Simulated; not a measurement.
A run. Input:

Input:
```yaml
crystal:
  lattice:
    - [-2.6754141678, 2.6754141678, 5.0772515495]
    - [2.6754141678, -2.6754141678, 5.0772515495]
    - [2.6754141678, 2.6754141678, -5.0772515495]
  atoms:
    - { symbol: Zn, position: [0.0, 0.0, 0.0] }
    - { symbol: Zn, position: [0.75, 0.25, 0.5] }
    - { symbol: Cu, position: [0.375, 0.625, 0.25] }
    - { symbol: Cu, position: [0.375, 0.625, 0.75] }
    - { symbol: Cu, position: [0.375, 0.125, 0.75] }
    - { symbol: Cu, position: [0.875, 0.625, 0.25] }
    - { symbol: O, position: [0.1466899565, 0.3752038004, 0.7714861561] }
    - { symbol: O, position: [0.1252038004, 0.8537176443, 0.7285138439] }
    - { symbol: O, position: [0.6037176443, 0.3752038004, 0.2285138439] }
    - { symbol: O, position: [0.1252038004, 0.3966899565, 0.2714861561] }
    - { symbol: O, position: [0.6033100435, 0.8747961996, 0.7285138439] }
    - { symbol: O, position: [0.6247961996, 0.8533100435, 0.2285138439] }
    - { symbol: O, position: [0.1462823557, 0.8747961996, 0.2714861561] }
    - { symbol: O, position: [0.6247961996, 0.3962823557, 0.7714861561] }
kpoints:
  mp_grid: { grid: [7, 7, 7] }
  band_path:
    path:
      - [[0.0, 0.0, 0.0], [0.0, 0.0, 0.5], [0.25, 0.25, 0.25], [0.0, 0.5, 0.0], [0.0, 0.0, 0.0], [0.5, 0.5, -0.5], [0.3194168164, 0.6805831836, -0.3194168164]]  # Γ-X-P-N-Γ-M-S
      - [[-0.3194168164, 0.3194168164, 0.3194168164], [0.0, 0.0, 0.0]]  # S_0-Γ
      - [[0.0, 0.0, 0.5], [-0.1388336328, 0.1388336328, 0.5]]  # X-R
      - [[0.5, 0.5, -0.1388336328], [0.5, 0.5, -0.5]]  # G-M
      - [VBM, CBM]
    npoints: 7
basis: { xc_grid: 2 }
hamiltonian:
  xc: lda
  pseudopotentials: { kind: paw }
scf:
  n_extra_bands: 28
  convergence: { dr2_threshold: 0.0000000001 }
  occupations: { method: fixed }
checkpoint: { write: static.run }
output:
  forces: true
  stress: true
  eigenvalues: true
  cutoff_correction: 700 eV
  dos:
    e_range: [-15.0, 12.0]
    de: 0.05
    nscf_kmesh: { grid: [11, 11, 11] }
    projected: { site_lists: { cell: [Cu, O, Zn] } }
```

Output (shortened):

```
Pseudopotential: Zn, paw, valence charge 12
Pseudopotential: Cu, paw, valence charge 19
Pseudopotential: O, paw, valence charge 6
Functional definition: SPW92
Crystal: 14 atoms, lattice volume = 145.369 Å³
Basis set: ecut = 420 eV, 2857 PW (Γ), exchange–correlation on 90×90×90 points (8 copies of the dense FFT grid, shifted against one another)
Bands: 102, of which v1, the nominal top of the filled ones, is band 74 counted from 1 (73 counted from 0)
Symmetry: 16 space group operations
Space group: I41/amd (ITA 141), of the structure as read, at distance tolerance 5.3e-5 Å
k-points: 40 of 343
SCF iter   1: F=—  HF=-37147.856709 eV  |F-HF|=—  |Δ(HF+E_count)|=         —  Δρ=2.33e-2  dr2=4.99e-1  ethr=1.77e-3  ⟨swp⟩=5.0  Hψ=13681  notcnv=0  defer=979
preconditioner: auto → Resta (q_TF=auto, 2.736 Å⁻¹)
SCF iter   2: F=—  HF=-37147.735810 eV  |F-HF|=—  |Δ(HF+E_count)|=   1.21e-1  Δρ=1.27e-2  dr2=1.64e-1  ethr=3.37e-4  ⟨swp⟩=2.7  Hψ=6866  notcnv=0  defer=984
SCF iter   3: F=—  HF=-37147.711580 eV  |F-HF|=—  |Δ(HF+E_count)|=   2.42e-2  Δρ=1.05e-2  dr2=9.73e-2  ethr=1.11e-4  ⟨swp⟩=2.9  Hψ=5830  notcnv=0  defer=1022
SCF iter   4: F=—  HF=-37147.697411 eV  |F-HF|=—  |Δ(HF+E_count)|=   1.42e-2  Δρ=4.73e-3  dr2=1.96e-2  ethr=6.58e-5  ⟨swp⟩=2.0  Hψ=4806  notcnv=0  defer=1034
SCF iter   5: F=—  HF=-37147.693453 eV  |F-HF|=—  |Δ(HF+E_count)|=   3.96e-3  Δρ=7.14e-4  dr2=5.03e-4  ethr=1.33e-5  ⟨swp⟩=2.0  Hψ=4004  notcnv=0  defer=1040
SCF iter   6: F=—  HF=-37147.693465 eV  |F-HF|=—  |Δ(HF+E_count)|=   1.16e-5  Δρ=4.89e-4  dr2=2.05e-4  ethr=3.40e-7  ⟨swp⟩=2.0  Hψ=5203  notcnv=0  defer=1033
SCF iter   7: F=—  HF=-37147.693356 eV  |F-HF|=—  |Δ(HF+E_count)|=   1.09e-4  Δρ=6.33e-5  dr2=3.65e-6  ethr=1.39e-7  ⟨swp⟩=2.0  Hψ=5149  notcnv=0  defer=973
SCF iter   8: F=—  HF=-37147.693562 eV  |F-HF|=—  |Δ(HF+E_count)|=   2.07e-4  Δρ=4.28e-5  dr2=1.88e-6  ethr=2.47e-9  ⟨swp⟩=2.0  Hψ=5123  notcnv=0  defer=957
SCF iter  13: F=-37147.693563 eV  HF=-37147.693563 eV  |F-HF|=7.28e-12  |Δ(HF+E_count)|=  8.00e-11  Δρ=1.36e-7  dr2=3.02e-11  ethr=1.00e-12  ⟨swp⟩=11.2  Hψ=24251  notcnv=0
SCF 1 converged in 13 iterations: F = -37147.693563 eV  dr2 = 3.02e-11
NSCF: frozen V_eff on 30 k-points
NSCF: frozen V_eff on 30 k-points
NSCF: frozen V_eff on 30 k-points
NSCF: frozen V_eff on 30 k-points
NSCF: frozen V_eff on 30 k-points
NSCF: frozen V_eff on 2 k-points
NSCF: frozen V_eff on 3 k-points
NSCF: frozen V_eff on 30 k-points
NSCF: frozen V_eff on 1 k-points
NSCF: frozen V_eff on 5 k-points
NSCF: frozen V_eff on 7 k-points
NSCF: frozen V_eff on 7 k-points
NSCF: frozen V_eff on 6 k-points
NSCF: frozen V_eff on 14 k-points
NSCF: frozen V_eff on 2 k-points
NSCF: frozen V_eff on 75 k-points
NSCF: frozen V_eff on 126 k-points
SCF converged after 13 iterations
Free energy (F): -37147.693563 eV
Harris-Foulkes:  -37147.693563 eV  (|F-HF|=7.28e-12)
Internal energy: -37147.693563 eV  (E = F + TS)
E sigma→0 (E₀):  -37147.693563 eV
Estimated correction to a cutoff of 700 eV: -0.094920 eV
Fermi energy:    8.833770 eV
--- Per-component energies (eV) ---
  E_band       = -1930.469495
  E_kinetic    = 2839.925812
  E_local      = -26777.019094  (includes V_loc(G=0)·N_el)
  E_nonlocal   = 3179.577681
  E_hartree    = 11477.786140
  E_xc         = -1203.705591
  E_vxc        = -1310.452907  (∫ρ·V_xc dr)
  E_paw        = -11020.273523  (= ΣΔE_a)
  E_vpaw       = -2818.092753  (= ΣTr[D̂ρ^β])
  E_aug_tail   = 0.019296  (compensation charges beyond the density's cutoff)
  E_ewald      = -15649.692578
  E_core_change = 5.688295  (= ΣΔE_core)
  E_smearing   =  0.000000  (= −TS)
  E_closure    = 0.000000  (closes the sum)
  Σ components = -37147.693563   (vs F -37147.693563, Δ=0.00e0)
  [band-id]    e_kinetic+e_local+e_nonlocal+2·e_hartree+e_vxc+e_vpaw+e_augmentation_tail = -1930.469686   (vs E_band -1930.469495, Δ=-1.90e-4)
--- Forces (eV/Å), atoms counted from 1 ---
  atom   1  Zn     0.00000000     0.00000000     0.00000000
  atom   2  Zn     0.00000000     0.00000000     0.00000000
  atom   3  Cu     0.00000000     0.00000000     0.00000000
  atom   4  Cu     0.00000000     0.00000000     0.00000000
  atom   5  Cu     0.00000000     0.00000000     0.00000000
  atom   6  Cu     0.00000000     0.00000000     0.00000000
  atom   7  O      0.00000000    -0.00012590    -0.00004352
  atom   8  O      0.00012590     0.00000000    -0.00004352
  atom   9  O      0.00000000     0.00012590    -0.00004352
  atom  10  O     -0.00012590     0.00000000    -0.00004352
  atom  11  O      0.00000000     0.00012590     0.00004352
  atom  12  O      0.00012590     0.00000000     0.00004352
  atom  13  O      0.00000000    -0.00012590     0.00004352
  atom  14  O     -0.00012590     0.00000000     0.00004352
  max |Σ_I F_I| component: 6.94e-18 eV/Å
--- Stress (GPa, compression-positive) ---
       -0.001665       0.000000       0.000000
        0.000000      -0.001665       0.000000
        0.000000       0.000000      -0.010302
  P = ⅓ Tr σ = -0.0045 GPa (-0.045 kbar)
--- Band table (eV; the first three rows and the last of 40) ---
  k-point 0: bands = ["-103.4397", "-103.4395", "-103.4368", "-103.4368", "-61.6922", "-61.6910", "-61.6524", "-61.6524", "-61.6158", "-61.6158", "-61.6115", "-61.6102", "-60.3993", "-60.3948", "-60.3940", "-60.3940", "-10.3557", "-9.5635", "-8.9134", …
  k-point 1: bands = ["-103.4396", "-103.4393", "-103.4370", "-103.4370", "-61.6902", "-61.6891", "-61.6543", "-61.6543", "-61.6156", "-61.6155", "-61.6117", "-61.6105", "-60.3991", "-60.3947", "-60.3943", "-60.3940", "-10.2633", "-9.5196", "-8.9597", …
  k-point 2: bands = ["-103.4392", "-103.4390", "-103.4374", "-103.4373", "-61.6847", "-61.6838", "-61.6599", "-61.6597", "-61.6150", "-61.6148", "-61.6123", "-61.6113", "-60.3983", "-60.3950", "-60.3946", "-60.3941", "-10.0071", "-9.4050", "-9.0842", …
  k-point 39: bands = ["-103.4396", "-103.4394", "-103.4370", "-103.4368", "-61.6916", "-61.6897", "-61.6543", "-61.6524", "-61.6158", "-61.6156", "-61.6111", "-61.6109", "-60.3971", "-60.3969", "-60.3941", "-60.3940", "-9.9526", "-9.9302", "-8.9769", …
```

Cost: very roughly 4 core-minutes on shared cores.

Space group I4_1/amd. The workflow started from a Materials Project entry (that database holds measured and hypothetical structures alike); the Crystallography Open Database copy checked does not list it. Whether it is the stable phase at ambient conditions was not checked. The LDA relaxation kept the symmetry of its start; of distortions, only those at the zone centre were tested. No spin polarisation was allowed. No Hubbard U is applied.

Potentials: the later of the program's two PAW sets.

The program is a plane-wave DFT code.
